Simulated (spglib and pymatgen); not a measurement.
Sr(AlH)$_{2}$ structure problem

```cif
data_H2Al2Sr
_chemical_formula_sum 'Sr1 Al2 H2'
_space_group_name_H-M_alt 'P-3m1'
_space_group_IT_number 164
_space_group_name_Hall '-P 3 2"'
_cell_length_a 4.53948
_cell_length_b 4.53948
_cell_length_c 4.70888
_cell_angle_alpha 90.000
_cell_angle_beta 90.000
_cell_angle_gamma 120.000
loop_
_atom_site_label
_atom_site_type_symbol
_atom_site_symmetry_multiplicity
_atom_site_Wyckoff_symbol
_atom_site_fract_x
_atom_site_fract_y
_atom_site_fract_z
_atom_site_occupancy
Sr1 Sr 1 a 0.00000 0.00000 0.00000 1
Al1 Al 2 d 0.66667 0.33333 0.46067 1
H1 H 2 d 0.66667 0.33333 0.09701 1
```

Q: List the strongest reflections for Co Kα radiation (λ = 1.79026 Å).

A: Simulated powder pattern, Co Kα, λ = 1.79026 Å (kinematic, ideal powder, no thermal factors, no anomalous dispersion; the 30 strongest lines at most, above 1 %, up to 2θ = 90°):

```csv
2θ (°),I/Imax (%),hkl
21.92,5.2,(0001)
26.32,26,(1 0 -1 0)
34.51,100,(1 0 -1 1)+(0 1 -1 1)
44.69,12,(0002)
46.45,36,(1 1 -2 0)
51.93,3.7,(1 1 -2 1)
52.61,11,(0 1 -1 2)+(1 0 -1 2)
54.18,3.9,(2 0 -2 0)
59.14,22,(0 2 -2 1)+(2 0 -2 1)
66.43,22,(1 1 -2 2)
72.77,4.2,(2 0 -2 2)+(0 2 -2 2)
74.09,3.2,(2 1 -3 0)
75.77,10,(1 0 -1 3)+(0 1 -1 3)
78.35,20,(2 1 -3 1)+(1 2 -3 1)
86.17,6.2,(3 0 -3 0)
87.79,1.4,(1 1 -2 3)
```

Structure: Materials Project mp-644229, relaxed with DFT. (spglib and pymatgen; tolerance 0.01 Å.)
